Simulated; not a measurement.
Au2Ir, P6/mmm layer, relaxed and computed with two functionals (plane waves, PAW).

```csv
functional,a (Å)
PBE,4.621
r²SCAN+D4,…
```

Q: What belongs in the gaps?

A: 
- r²SCAN+D4, a (Å): 4.571

All cells were relaxed under the symmetry of their starts (and spin orders); stability against distortions was not tested throughout. Rows with no word on spin ran without spin polarisation. Spin–orbit coupling is left out wherever it is not named. Constructed layers (a layer type filled with these elements): Au2Ir, P6/mmm layer; Au2Ir, P6/mmm layer.

Potentials: the later of the program's two PAW sets.

The program is a plane-wave DFT code.
